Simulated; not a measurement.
Given:

Relaxed TiS2 (CdI2 type):

```
CELL_PARAMETERS angstrom
      3.36059     0.00000     0.00000
     -1.68029     2.91036     0.00000
      0.00000     0.00000     5.52244
ATOMIC_POSITIONS crystal
  Ti 0.00000 0.00000 0.00000
  S  0.33333 0.66667 0.25857
  S  0.66667 0.33333 0.74143
```

In each cell atom 2 (S, nearest neighbour Ti at 2.409 Å; its periodic images, 3.4 Å or more away, move with it) moves by s·(0.000, -0.805, -0.593) (towards the nearest neighbour), the rest being held.

Calculation: PBE-D3(BJ) (plane waves to 420 eV, PAW, scalar-relativistic). k mesh 13×13×7 (Γ-centred), Fermi-Dirac smearing 0.05 eV. Energies are smeared free energies. Left out: 1 of 11 points, with atoms too close for the PAW data. With partly filled bands, energies and forces of such displacements shift with the k mesh and the smearing. At this level the bands of TiS2 touch or barely overlap. TiS2 is run without spin polarisation. TiS2 was relaxed with its symmetry unable to fall. The zero of ΔE is the undisplaced structure.

The scan covers s from -0.480 to 0.384 Å in 10 points.

Is this a single well or a double well?

A single well with its minimum at or next to zero displacement.

Is the energy the same for displacements of ±0.384 Å, and if not, which side lies higher?

Not even: the positive side lies higher at ±0.384 Å. With its periodic images moving along, the atom's site symmetry in this cell is 3m..

What is the energy change at s = 0.384 Å?

846 meV/cell.

What force acts on the atom along the line at s = -0.480 Å?

1.66 eV/Å.

(For displaced atoms, the force is minus the slope of the energy, and its curvature is a force constant, which sets phonon frequencies.)
